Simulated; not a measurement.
ZrO2 (space group Pnma)

```xyz
12
Lattice="7.5805 0.0000 0.0000 0.0000 3.3986 0.0000 0.0000 0.0000 5.3484" Properties=species:S:1:pos:R:3 pbc="T T T"
Zr     6.2971     0.8497     0.7770
Zr     1.2834     2.5490     4.5715
Zr     5.0736     2.5490     3.4512
Zr     2.5069     0.8497     1.8973
O      0.8382     0.8497     0.5727
O      6.7423     2.5490     4.7758
O      2.9521     2.5490     3.2469
O      4.6284     0.8497     2.1016
O      2.7180     2.5490     0.6843
O      4.8625     0.8497     4.6642
O      1.0722     0.8497     3.3585
O      6.5082     2.5490     1.9899
```

The atoms are displaced by Q × the pattern below (from a DFPT mode at Γ, largest move 1; Q in Å), at fixed cell.

| atom | x | y | z |
|---|---|---|---|
| Zr1 | 0.000 | 0.071 | 0.000 |
| Zr2 | 0.000 | 0.071 | 0.000 |
| Zr3 | 0.000 | 0.071 | 0.000 |
| Zr4 | 0.000 | 0.071 | 0.000 |
| O5 | 0.000 | 0.597 | 0.000 |
| O6 | 0.000 | 0.597 | 0.000 |
| O7 | 0.000 | 0.597 | 0.000 |
| O8 | 0.000 | 0.597 | 0.000 |
| O9 | 0.000 | -1.000 | 0.000 |
| O10 | 0.000 | -1.000 | 0.000 |
| O11 | 0.000 | -1.000 | 0.000 |
| O12 | 0.000 | -1.000 | 0.000 |

The numbers are results of LDA (plane waves to 420 eV, PAW, scalar-relativistic), not measurements. k mesh 4×8×5 (Γ-centred), Fermi-Dirac smearing 0.05 eV. The energy includes the smearing's −TS. This structure of ZrO2 comes from the Materials Project and wasn't matched to a measured cell, so whether it has been observed is unchecked; the measured ambient cells at hand have space group No. 14 or 29 or 137 or 225. ZrO2 is run without spin polarisation. ZrO2 was relaxed with its symmetry unable to fall. ΔE is measured from the undisplaced structure.

```json
[
 {"Q (Å)": "-0.180", "ΔE (meV/cell)": "1545"},
 {"Q (Å)": "-0.120", "ΔE (meV/cell)": "683"},
 {"Q (Å)": "-0.060", "ΔE (meV/cell)": "170"},
 {"Q (Å)": "0.000", "ΔE (meV/cell)": "0"},
 {"Q (Å)": "0.060", "ΔE (meV/cell)": "170"},
 {"Q (Å)": "0.120", "ΔE (meV/cell)": "683"},
 {"Q (Å)": "0.180", "ΔE (meV/cell)": "1545"}
]
```

Problem. Which DFPT wavenumber at Γ belongs to this mode?
A. 538 cm⁻¹
B. 658 cm⁻¹
C. 306 cm⁻¹
D. 199 cm⁻¹

Solution. A, 538 cm⁻¹. The curvature of the scan gives 538 cm⁻¹

(For displaced atoms, the force is minus the slope of the energy, and its curvature is a force constant, which sets phonon frequencies.)
